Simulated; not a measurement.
# Al4Te: balancing the decomposition

Computed with DFT PBE, scalar-relativistic, plane waves, PAW. All cells share a 420 eV cutoff and Γ-centred k meshes spaced at most about 0.3 Å⁻¹ (about 0.25 or finer for metals, 2π included). No spin polarisation.

The zero of energy is the elements' standard structures at the same level; no fitted shifts are applied.

Temperature and zero-point effects are left out. No dispersion correction is applied, so the spacing and binding between layers, chains or molecules are poorly described (Al2Te3 P2_1/c). These runs have no spin–orbit coupling, which can matter for Te. The reference form of Te is held partly by dispersion forces, which this level lacks.

A trial structure of Al4Te (reached from: Mn4N type (Pm-3m); relaxed: space group Pm-3m (No. 221), a = 5.025 Å) has a formation energy of 0.407 eV/atom. At its composition the lowest mixture among the elements and 5 reference phases computed alike (others may be missing) consists of these:

| phase | source | ΔE_f (eV/atom) |
| --- | --- | --- |
| Al (solid) | element | 0.000 |
| Al2Te3 (P2_1/c) | Materials Project | -0.456 |

**Question.** Write the balanced decomposition and find its energy per atom, per formula unit and per mole of formula units.

**Answer.** Balancing Al and Te gives 3 Al4Te → 10 Al + Al2Te3. The left side holds 15 atoms, and the products take 10/15 (Al) and 5/15 (Al2Te3) of them. The mixture therefore lies at 10/15 × (0.000) + 5/15 × (-0.456) = -0.152 eV/atom. The reaction energy is -0.152 − (0.407) = -0.559 eV/atom. Times 5 atoms that is -2.795 eV per Al4Te, and times 96.485 it is -270 kJ per mole of Al4Te. Decomposition is downhill, so the trial structure is unstable against this mixture.
